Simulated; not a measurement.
GdPd:
```yaml
crystal:
  lattice:
    - [1.89080, -5.32546, 0.00000]
    - [1.89080, 5.32546, 0.00000]
    - [0.00000, 0.00000, 4.53721]
  atoms:
    - { symbol: Gd, position: [0.86237, 0.13763, 0.25000], spin: 7.4 }
    - { symbol: Gd, position: [0.13763, 0.86237, 0.75000], spin: 7.4 }
    - { symbol: Pd, position: [0.58553, 0.41447, 0.25000], spin: 0.0 }
    - { symbol: Pd, position: [0.41447, 0.58553, 0.75000], spin: 0.0 }
```

Relaxed with r²SCAN. Special points in fractions of this cell's reciprocal vectors: Γ (0.000, 0.000, 0.000); Y (-0.500, 0.500, 0.000); C0 (-0.282, 0.718, 0.000); Σ0 (0.282, 0.282, 0.000); Z (0.000, 0.000, 0.500); A0 (0.282, 0.282, 0.500); E0 (-0.282, 0.718, 0.500); T (-0.500, 0.500, 0.500); S (0.000, 0.500, 0.000); R (0.000, 0.500, 0.500).

Q: List the band energies nearest the Fermi level at these points for the unnamed program at the r²SCAN level (PAW).

A: In eV from the Fermi level; about four levels below and three above (degenerate sets whole), none deeper than 8.9 eV; points with the same levels are listed once.

```
k                       below                above
----  -----------------------  -------------------
Γ ↑   -2.94 -2.82 -2.35 -2.01       0.55 0.99 1.16
Y ↑   -3.07 -2.94 -2.74 -2.53       0.18 0.78 0.92
C0 ↑  -2.37 -1.40 -1.32 -0.81       0.20 0.93 1.79
Z ↑   -2.53 -2.53 -0.11 -0.11  1.05 1.05 1.06 1.06
A0 ↑  -1.91 -1.91 -0.30 -0.30  0.63 0.63 1.48 1.48
T ↑   -2.81 -2.81 -1.00 -1.00  1.57 1.57 2.10 2.10
S ↑   -2.23 -1.99 -0.93 -0.67       0.45 0.47 1.38
R ↑   -1.98 -1.98 -0.05 -0.05  0.70 0.70 1.09 1.09
Γ ↓   -2.88 -2.88 -2.48 -1.64       1.09 1.22 1.31
Y ↓   -2.95 -2.83 -2.70 -2.57       0.81 1.11 1.25
C0 ↓   -2.13 -0.99 -0.76 0.00  0.49 1.16 1.48 1.48
Z ↓   -2.84 -2.84 -2.32 -2.32  0.57 0.57 1.42 1.42
A0 ↓  -2.64 -2.64 -1.50 -1.50  0.31 0.31 1.17 1.17
T ↓   -2.45 -2.45 -0.60 -0.60  1.47 1.47 1.49 1.49
S ↓   -2.60 -1.85 -1.80 -0.32       0.08 0.57 0.91
R ↓   -2.55 -2.55 -1.60 -1.60  0.60 0.60 1.11 1.11
```

Space group Cmcm. The workflow started from an entry of the Crystallography Open Database (COD). Its standing as an ambient phase is unchecked. The cell was relaxed with r²SCAN under the symmetry of its start; whether a distortion lowers the energy is not shown. Spin order of the final state: ferromagnetic, the only order run, not a proven ground state. Caveat: open 4f shells can settle in a state that is not the lowest. Other orbital occupations within this spin state were not tried. No Hubbard U is applied. Spin–orbit coupling is left out wherever it is not named.

Potentials: the later of the program's two PAW sets.
